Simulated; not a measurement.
Geometry optimisation: input, command and trajectory.

```yaml
crystal:
  lattice:
    - [0.0, 2.6751754748, 2.6751754748]
    - [2.6751754748, 0.0, 2.6751754748]
    - [2.6751754748, 2.6751754748, 0.0]
  atoms:
    - { symbol: Ti, position: [0.0, 0.0, 0.0], spin: -0.46 }
    - { symbol: Fe, position: [0.25, 0.25, 0.25], spin: 1.68 }
    - { symbol: Fe, position: [0.75, 0.75, 0.75], spin: 1.68 }
basis:
  ecutwfc: 420
kpoints:
  mp_grid: { grid: [6, 6, 6] }
hamiltonian:
  xc: pbe
scf:
  occupations: { method: gaussian, width: 0.1 }
  lower_state_search: "off"
output:
  forces: true
  stress: true
  eigenvalues: true
  populations: true
magnetization:
  spin_polarized: true
relax:
  adjacent_minimum: "off"
  f_tol: 0.04
  max_steps: 70
  cell: { stress_tol: 0.4 }
```

```bash
dft run input.yaml --threads 1 --pin off --max-ram 2560MiB --backend cpu --events-out ev --progress --plain --runs-dir out
```

Method: DFT PBE, scalar-relativistic, plane waves, PAW.

Of 7 frames 6 are shown, positions in Å and forces in eV/Å; the SCF threshold varies from step to step. Steps run on the plane waves of an earlier cell, with a Pulay correction in the pressure. The basis is chosen afresh for the last frame, the zero of the energies, and at times for earlier ones too; energy and pressure step there, also at an unchanged geometry. Here that happened at step 5 (-3 meV/atom, 0.6 GPa); the frames before carry an error of that size.

```xyz
3
Lattice="0.0000 2.6752 2.6752 2.6752 0.0000 2.6752 2.6752 2.6752 0.0000" Properties=species:S:1:pos:R:3:forces:R:3 pbc="T T T" step=1 free_energy_over_end_meV_per_atom=161.32 pressure_GPa=25.11
Ti    0.0000    0.0000    0.0000    0.0000    0.0000    0.0000
Fe    1.3376    1.3376    1.3376    0.0000    0.0000    0.0000
Fe    4.0128    4.0128    4.0128    0.0000    0.0000    0.0000
3
Lattice="0.0000 2.7463 2.7463 2.7463 0.0000 2.7463 2.7463 2.7463 0.0000" Properties=species:S:1:pos:R:3:forces:R:3 pbc="T T T" step=2 free_energy_over_end_meV_per_atom=42.96 pressure_GPa=11.59
Ti    0.0000    0.0000    0.0000    0.0000    0.0000    0.0000
Fe    1.3731    1.3731    1.3731    0.0000    0.0000    0.0000
Fe    4.1194    4.1194    4.1194    0.0000    0.0000    0.0000
3
Lattice="0.0000 2.8137 2.8137 2.8137 0.0000 2.8137 2.8137 2.8137 0.0000" Properties=species:S:1:pos:R:3:forces:R:3 pbc="T T T" step=3 free_energy_over_end_meV_per_atom=4.00 pressure_GPa=1.08
Ti    0.0000    0.0000    0.0000    0.0000    0.0000    0.0000
Fe    1.4068    1.4068    1.4068    0.0000    0.0000    0.0000
Fe    4.2205    4.2205    4.2205    0.0000    0.0000    0.0000
3
Lattice="0.0000 2.8210 2.8210 2.8210 0.0000 2.8210 2.8210 2.8210 0.0000" Properties=species:S:1:pos:R:3:forces:R:3 pbc="T T T" step=4 free_energy_over_end_meV_per_atom=3.61 pressure_GPa=0.10
Ti    0.0000    0.0000    0.0000    0.0000    0.0000    0.0000
Fe    1.4105    1.4105    1.4105    0.0000    0.0000    0.0000
Fe    4.2315    4.2315    4.2315    0.0000    0.0000    0.0000
3
Lattice="0.0000 2.8210 2.8210 2.8210 0.0000 2.8210 2.8210 2.8210 0.0000" Properties=species:S:1:pos:R:3:forces:R:3 pbc="T T T" step=5 free_energy_over_end_meV_per_atom=0.21 pressure_GPa=0.71
Ti    0.0000    0.0000    0.0000    0.0000    0.0000    0.0000
Fe    1.4105    1.4105    1.4105    0.0000    0.0000    0.0000
Fe    4.2315    4.2315    4.2315    0.0000    0.0000    0.0000
3
Lattice="0.0000 2.8263 2.8263 2.8263 0.0000 2.8263 2.8263 2.8263 0.0000" Properties=species:S:1:pos:R:3:forces:R:3 pbc="T T T" step=7 free_energy_over_end_meV_per_atom=0.00 pressure_GPa=0.07
Ti    0.0000    0.0000    0.0000    0.0000    0.0000    0.0000
Fe    1.4132    1.4132    1.4132    0.0000    0.0000    0.0000
Fe    4.2395    4.2395    4.2395    0.0000    0.0000    0.0000
```

The start puts this composition into another compound's structure type, which needn't suit it. At the end the space group is Fm-3m (tolerance 0.05 Å).

The run took 21 s on 1 thread of Intel(R) Xeon(R) Platinum 8488C (Sapphire Rapids) (shared host), peak memory 0.38 GiB.

The k mesh is coarse. 